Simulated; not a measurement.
Input and command of a plane-wave DFT calculation:

```yaml
crystal:
  lattice:
    - [2.7966508064, 2.7966508064, 0.0]
    - [-2.7966508064, 2.7966508064, 0.0]
    - [0.0, 0.0, 5.5933016127]
  atoms:
    - { symbol: Co, position: [0.5, 0.5, 0.5] }
    - { symbol: Co, position: [0.0, 0.0, 0.0] }
    - { symbol: Ge, position: [0.5, 0.0, 0.25] }
    - { symbol: Ge, position: [0.0, 0.5, 0.75] }
    - { symbol: Ge, position: [0.5, 0.0, 0.75] }
    - { symbol: Si, position: [0.0, 0.5, 0.25] }
basis:
  ecutwfc: 420
kpoints:
  mp_grid: { grid: [10, 10, 6] }
hamiltonian:
  xc: pbe
scf:
  occupations: { method: gaussian, width: 0.1 }
output:
  forces: true
  stress: true
  eigenvalues: true
relax:
  adjacent_minimum: "off"
  f_tol: 0.015
  max_steps: 60
  cell: { stress_tol: 0.15 }
```

```bash
dft run input.yaml --threads 1 --pin off --max-ram 2560MiB --backend cpu --events-out ev --progress --plain --runs-dir out
```

Processor: Intel(R) Xeon(R) Platinum 8488C (Sapphire Rapids), 1 thread, on a host shared with other jobs.

Problem. How long does it run, and how much memory does it take?

Solution. About 3 min on 1 thread of Intel(R) Xeon(R) Platinum 8488C (Sapphire Rapids) (shared host), peak memory 0.6 GiB. It solves 48 bands at 84 k points (the mesh reduced by the symmetry that the task leaves, which can be less than the crystal's) with about 1715 plane waves (on the last cell), in 35 SCF iterations over 6 ionic steps.
